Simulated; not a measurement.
**Quadrupolar parameters in TlPt**

The cell is a COD entry, its atoms then relaxed with PBE in this cell.

```
Tl Pt
1.0
     5.60500    0.00000    0.00000
    -2.80250    4.85407    0.00000
     0.00000    0.00000    4.63900
Tl Pt
3 3
Direct
  0.50000 0.00000 0.00000
  0.50000 0.50000 0.00000
  0.00000 0.50000 0.00000
  0.00000 0.00000 0.00000
  0.33333 0.66667 0.50000
  0.66667 0.33333 0.50000
```

Atoms are numbered from 1 in the order listed; like atoms form one site, named after its first atom.

Method: Kohn–Sham DFT, r2SCAN, plane waves and PAW, scalar-relativistic, 500 eV cutoff, Γ-centred 7×7×7 k-points, Fermi–Dirac smearing 0.05 eV.

V_zz is the principal component of the electric field gradient with the largest magnitude, η = (V_xx − V_yy)/V_zz and C_Q = eQV_zz/h. Directions are in the Cartesian axes of the cell vectors above, for the atom listed; none is given where the gradient is under 0.02 or η is above 0.95.

| site | first atom | first shell | V_zz (10²¹ V/m²) | η | direction of V_zz (x, y, z) |
| --- | --- | --- | --- | --- | --- |
| Tl | 1 | 4 Tl at 2.80 Å, 6 Pt at 2.80–2.83 Å | 12.27 | 0.13 | 0.00 1.00 0.00 |
| Pt4 | 4 | 6 Tl at 2.80 Å | -7.44 | 0.00 | 0.00 0.00 1.00 |
| Pt5 | 5 | 6 Tl at 2.83 Å, 3 Pt at 3.24 Å | 4.03 | 0.00 | 0.00 0.00 1.00 |

An axis of threefold or higher order runs through Pt4 and Pt5, so V_zz lies along it and η is zero.

At this cell the r2SCAN pressure is 10 GPa (principal stresses up to 15 GPa in size), so with r2SCAN the cell would grow if it were relaxed. The entry's cell may itself be off. With no gap above 0.1 eV, as in a metal, the gradients can converge slowly in k. Spin–orbit coupling is left out, which by the program's warning shifts gradients at and beside heavy atoms such as Pt and Tl by some per cent, and by up to a factor of two. With these PAW files V_zz is typically within 2 to 3 % of all-electron values, but misses above 10 % occur on Pt.

The run behind this (6 atoms in its input) took 61 s on one thread of Arm Neoverse N1, with a peak memory of 0.81 GiB. Launch command: `dft run input.yaml --threads 1 --pin off --max-ram 3072MiB --backend cpu --events-out ev --progress --plain --runs-dir out`. The host was shared, so the time is rough. The program was a development build.
